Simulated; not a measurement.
# NaTlCl$_{2}$ (Pmmm) at 2 levels of theory

One geometry, relaxed with PBE; plane waves with PAW potentials, scalar-relativistic. No spin polarisation. Gaps are the least over mesh and band path; pressure is positive in compression.

```cif
data_structure
_symmetry_space_group_name_H-M 'Pmmm'
_symmetry_Int_Tables_number 47
_cell_length_a 3.8441
_cell_length_b 4.1494
_cell_length_c 7.6066
_cell_angle_alpha 90.000
_cell_angle_beta 90.000
_cell_angle_gamma 90.000
_cell_volume 121.33
loop_
_atom_site_label
_atom_site_type_symbol
_atom_site_symmetry_multiplicity
_atom_site_Wyckoff_symbol
_atom_site_fract_x
_atom_site_fract_y
_atom_site_fract_z
_atom_site_occupancy
Na1 Na 1 a 0.00000 0.00000 0.00000 1
Tl1 Tl 1 g 0.00000 0.50000 0.50000 1
Cl1 Cl 2 s 0.50000 0.00000 0.25238 1
```

| level | cutoff (eV) | k mesh | gap (eV) | pressure (GPa) |
| --- | --- | --- | --- | --- |
| PBE | 420 | 6×6×4 | 3.30 | 0.0 |

Problem. What comes out on the same cell with r2SCAN?

Solution.
```
 level  cutoff (eV)  k mesh  gap (eV)  pressure (GPa)
r2SCAN          500   6×6×4      3.74            -0.9
```

Spin-orbit coupling matters for the bands of heavy elements and is left out.

The structure comes from a generated guess; another structure or a mixture of phases may lie lower.

Wall time of the runs with 4 atoms in the input, where recorded: PBE cell relaxation, 55 s; PBE single point, 85 s; r2SCAN single point, 2.6 min. They ran on one thread of Arm Neoverse N1. The times give a sense of scale, and aren't a controlled comparison. The hosts were shared, and the program was a development build.
